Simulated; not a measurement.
Is this GaAs4 stable against decomposition?

Level of theory: DFT PBE, scalar-relativistic, plane waves, PAW. Settings: cutoff 420 eV, Γ-centred meshes spaced at most about 0.3 Å⁻¹, and about 0.25 Å⁻¹ or finer for metals (2π included), Gaussian smearing. No spin polarisation.

The zero of energy is the elements' standard structures at the same level; no fitted shifts are applied.

Temperature and zero-point effects are left out. In GaAs4 I4/mmm an odd number of electrons in the primitive cell allows no gap without spin; a larger cell or a magnetic state could open one. The reference form of As is held partly by dispersion forces, which this level lacks.

The competitors are the elements and 2 reference phases of this chemical system (from databases or known types: Ga3As, GaAs), relaxed at the same level; other known phases may be missing.

The candidate was reached from: SrAl4 type (I4/mmm).

Space group I4/mmm (No. 139). a = 5.109 Å, b = 5.109 Å, c = 8.627 Å, α = 90.00°, β = 90.00°, γ = 90.00°
| atom | site | symmetry | x | y | z |
| --- | --- | --- | --- | --- | --- |
| Ga | 2a | 4/mmm | 0.0000 | 0.0000 | 0.0000 |
| As | 4d | -4m2 | 0.0000 | 0.5000 | 0.2500 |
| As | 4e | 4mm | 0.0000 | 0.0000 | 0.3456 |

Question: Into what would it decompose?

Answer: Its formation energy is 0.240 eV/atom. The lowest competing mixture at this composition is this:

| phase | space group | source | share of atoms | ΔE_f (eV/atom) |
| --- | --- | --- | --- | --- |
| As | - | element | 0.6000 | -0.0010 |
| GaAs | F-43m (No. 216) | COD | 0.4000 | -0.352 |

The lowest database cell of As (-0.0010) lies slightly below the reference, hence the non-zero entry.

The mixture lies at -0.141 eV/atom, and the candidate lies 0.38 eV/atom above it. The candidate matches no cell in the subsets of the Crystallography Open Database and the Materials Project at hand. A phase this far over the hull is unlikely to be made.
